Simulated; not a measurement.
## Relaxing Th3Si (antiAuCu3 structure)

The computed numbers are results of PBE, scalar-relativistic (no spin polarisation) in a plane-wave PAW code at 420 eV, Γ-centred 8×8×8 mesh, 0.05 eV Gaussian smearing. The datasets are the program's generated set soft_2.

The start was a prototype's sites filled with these elements, not a measured cell.

The first cell:

```
Th Si
1.0
     4.95582    0.00000    0.00000
     0.00000    4.95582    0.00000
     0.00000    0.00000    4.95582
Th Si
3 1
Direct
  0.00000 0.50000 0.50000
  0.50000 0.50000 0.00000
  0.50000 0.00000 0.50000
  0.00000 0.00000 0.00000
```

The first steps of the search for zero pressure:

```
run  level  k-mesh        kind  V (Å³/atom)  P (GPa)  gap on the mesh (eV)
  1    PBE   8×8×8  fixed cell        30.43     -6.2                 metal
```

(1) At which volume does PBE reach zero pressure?

Answer:

(1) 27.39 Å³/atom, about 10.0 % under the start.

The steps that followed:

```
run  level  k-mesh        kind  V (Å³/atom)  P (GPa)  E − E(final) (meV/atom)  gap on the mesh (eV)
  2    PBE   8×8×8  fixed cell        29.17     -4.0                     23.7                 metal
  3    PBE   8×8×8  fixed cell        27.71     -0.8                      0.9                 metal
  4    PBE   8×8×8  fixed cell        27.39      0.0                      0.0                 metal
```

The final structure (symmetry read at 0.01 Å). Symmetry: Pm-3m, No. 221, cubic system. The conventional cell has a = 4.785 Å, b = 4.785 Å, c = 4.785 Å, α = 90.00°, β = 90.00°, γ = 90.00°. Th (site symmetry 4/mmm) is surrounded by 8 Th at 3.38 Å and 4 Si at 3.38 Å. Si (site symmetry m-3m) is surrounded by 12 Th at 3.38 Å. (Neighbours are counted to 15 % beyond the shortest distance.)

- At the final geometry the gap, band path included, is zero (metallic).
- The equation of state gives B0 = 72 GPa and B0′ = 3.8.
- Against the elements' standard states, run alike and uncorrected, the formation energy is -0.16 eV/atom.
- The runs in the table took roughly 0.9 core-minutes.

For elements this heavy, spin–orbit coupling would shift levels and gaps; it isn't included here.
